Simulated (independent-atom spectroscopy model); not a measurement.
## X-ray reflectivity of HfO₂ / Si

Calculated: specular X-ray reflectivity by Parratt recursion with Névot-Croce roughness and Henke factors; no beam divergence or background; θ is the grazing angle of incidence, not 2θ. Photon energy 8047.8 eV; layers from the top.

```csv
layer,density (g/cm³),thickness (nm),roughness of its top (nm)
HfO₂,9.44,18.8,0.95
Si,2.33,substrate,0.42
```

(θ (°), log₁₀ R): (0.100, -0.02), (0.150, -0.02), (0.200, -0.04), (0.250, -0.05), (0.300, -0.07), (0.350, -0.12), (0.400, -0.31), (0.450, -1.42), (0.500, -1.13), (0.550, -1.34), (0.600, -2.53), (0.650, -2.12), (0.700, -1.88), (0.750, -2.27), (0.800, -4.01), (0.850, -2.80), (0.900, -2.53), (0.950, -2.81), (1.000, -3.90), (1.050, -3.63), (1.100, -3.14), (1.150, -3.23), (1.200, -3.82), (1.250, -4.39), (1.300, -3.76), (1.350, -3.67), (1.400, -3.95), (1.450, -4.49), (1.500, -4.35), (1.550, -4.14), (1.600, -4.23), (1.650, -4.54), (1.700, -4.74), (1.750, -4.61), (1.800, -4.58), (1.850, -4.74), (1.900, -4.95), (1.950, -4.99), (2.000, -4.96), (2.050, -5.02), (2.100, -5.16), (2.150, -5.28), (2.200, -5.31), (2.250, -5.34), (2.300, -5.43), (2.350, -5.53), (2.400, -5.61), (2.450, -5.66), (2.500, -5.72), (2.550, -5.81)

The reflectivity stays below one half from 0.4° on. Away from its ends the grid shows 8 minima deeper than 0.02 in log₁₀ R, and log₁₀ R is -5.8 at 2.55°.
